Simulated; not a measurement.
Input:

InPd:
```xyz
2
Lattice="3.2657 0.0000 0.0000 0.0000 3.2657 0.0000 0.0000 0.0000 3.2764" Properties=species:S:1:pos:R:3 pbc="T T T"
In     1.6329     1.6329     1.6382
Pd     0.0000     0.0000     0.0000
```

This is the r²SCAN-relaxed structure.

Problem. All from r²SCAN in a plane-wave PAW code, unless another level is named. Estimate the density of states at the Fermi level.

Solution. 0.31 states/eV per atom (mean over ±0.08 eV).

Problem. Next, the formation energy from the elements (no fitted shifts)?

Solution. -0.57 eV/atom.

Space group P4/mmm (nearly CsCl type). The cell lies within 0.08 Å of space group Pm-3m (CsCl type), so the lower symmetry may be a remainder of the relaxation. The cell was relaxed with r²SCAN under the symmetry of its start. The run is not spin-polarised. The references are the lowest solids computed at this level, not always the standard phases. Spin–orbit coupling is left out wherever it is not named.

Potentials: the earlier of the program's two PAW sets. The files were generated under PBE; for other functionals the program regenerates the frozen cores, and for LDA and PBEsol the local potential too.
